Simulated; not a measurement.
Problem. Each is relaxed and computed with r²SCAN in a plane-wave PAW code. Which is the only one with a gap?
(A) SiNi, Pnma (Ni on 4c, Si on 4c)
(B) NiSb, NiAs type
(C) LuNi2Ge2, I4/mmm (Lu on 2a, Ni on 4d, Ge on 4e)
(D) Cs2Ni3S4, Fmmm (Cs on 8i, Ni on 4a, Ni on 8e, S on 16m)

Solution. D, Cs2Ni3S4, Fmmm (Cs on 8i, Ni on 4a, Ni on 8e, S on 16m). Cs2Ni3S4: gap 1.15 eV (indirect); NiSb: metal; SiNi: metal; LuNi2Ge2: metal. Standing as an ambient phase not checked: Cs2Ni3S4, Fmmm (Cs on 8i, Ni on 4a, Ni on 8e, S on 16m); LuNi2Ge2, I4/mmm (Lu on 2a, Ni on 4d, Ge on 4e). Began spin-polarised and lost the moments: SiNi, Pnma (Ni on 4c, Si on 4c). All cells were relaxed under the symmetry of their starts (and spin orders); stability against distortions was not tested throughout. Rows with no word on spin ran without spin polarisation. Spin–orbit coupling is left out wherever it is not named.

Potentials: the later of the program's two PAW sets.
